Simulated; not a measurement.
## Equation of state of ErAs under LDA

The structure is cubic, space group Fm-3m (No. 225). The conventional cell has a = 5.732 Å, b = 5.732 Å, c = 5.732 Å, α = 90.00°, β = 90.00°, γ = 90.00°. Er (site symmetry m-3m) has 6 As at 2.87 Å as nearest neighbours. Around As (site symmetry m-3m) lie 6 Er at 2.87 Å.

The cell was scaled at fixed shape and fractions and run with an electronic-structure code, built-in PAW, cutoff 420 eV; LDA, k mesh 8 × 8 × 8 on the cell of 2 atoms, fermi-dirac occupations of 0.05 eV, collinear spin, ferromagnetic start, no spin-orbit coupling. The potentials were made for PBE. Energies are those that the program minimises, any entropy of the smearing included. For a metal such a mesh isn't converged to the digits shown. The magnetic state is the one that the start led to, which needn't be the lowest. Plain semilocal runs treat an open f shell poorly.

| V (Å³/atom) | energy over the lowest row (meV/atom) |
| --- | --- |
| 22.1287 | 2.14 |
| 22.5995 | 0.00 |
| 23.0704 | ? |
| 23.5412 | 8.67 |
| 24.0120 | 18.65 |
| 24.4828 | 31.90 |
| 24.9537 | 48.10 |

Task: Fit the third-order Birch-Murnaghan form, give V0, B0 and B′, and predict the energy left open.

Result: With y = (V0/V)^(2/3), E = E0 + (9 V0 B0/16) [(y - 1)³ B′ + (y - 1)² (6 - 4y)]. Least squares through the rows shown give V0 = 22.5818 Å³/atom, E0 = 0.00 meV, B0 = 73.12 GPa (1 eV/Å³ = 160.218 GPa) and B′ = 4.00, with a largest miss of 0.01 meV. At V = 23.0704 the form with these constants gives 2.33 meV; the run gave 2.32 meV an atom. Other set-ups at this level, from all their volumes (Å³/atom, GPa): unnamed code, all-electron LAPW, scalar-relativistic: V0 22.592, B0 73.16.

Of two timed runs behind this (LDA equation of state; inputs of 2 atoms), the shorter took 2.5 min of wall time and the longer 6.8 min, on 2 threads of AMD EPYC 7R32 (Zen 2) or Intel Xeon Platinum 8488C (Sapphire Rapids). The hosts were shared with other jobs. The program was a development build.
